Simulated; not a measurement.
VO$_{2}$ (rutile)

```xyz
6
Lattice="4.5403 0.0000 0.0000 0.0000 4.5403 0.0000 0.0000 0.0000 2.8303" Properties=species:S:1:pos:R:3 pbc="T T T"
V      0.0000     0.0000     0.0000
V      2.2701     2.2701     1.4151
O      1.3635     1.3635     0.0000
O      3.6336     0.9067     1.4151
O      0.9067     3.6336     1.4151
O      3.1768     3.1768     0.0000
```

E(V) scan at fixed shape, V₀ the volume above. The atoms relax within the cell's symmetry.

The numbers are results of r2SCAN (plane waves to 500 eV, PAW, scalar-relativistic), not measurements. k mesh 10×10×16 (Γ-centred), Fermi-Dirac smearing 0.05 eV. Stress and pressure are positive under compression. Relaxed VO2 ends ferromagnetic. This is a high-temperature form of VO2. VO2 is run spin-polarised and with no Hubbard U. VO2 was relaxed with its symmetry unable to fall. The magnetic order is the one the run started from; other orders were not tried.

At one point of the scan the stress tensor (GPa) is:

```
  -11.1      0.0      0.0
    0.0    -11.1      0.0
    0.0      0.0    -13.3
```

Which point is it?
(A) V/V₀ = 1.048
(B) V/V₀ = 1.036
(C) V/V₀ = 1.060
(D) V/V₀ = 1.024

C, V/V₀ = 1.060

(Under strain, the slope of the energy per volume gives the stress and its curvature an elastic modulus.)
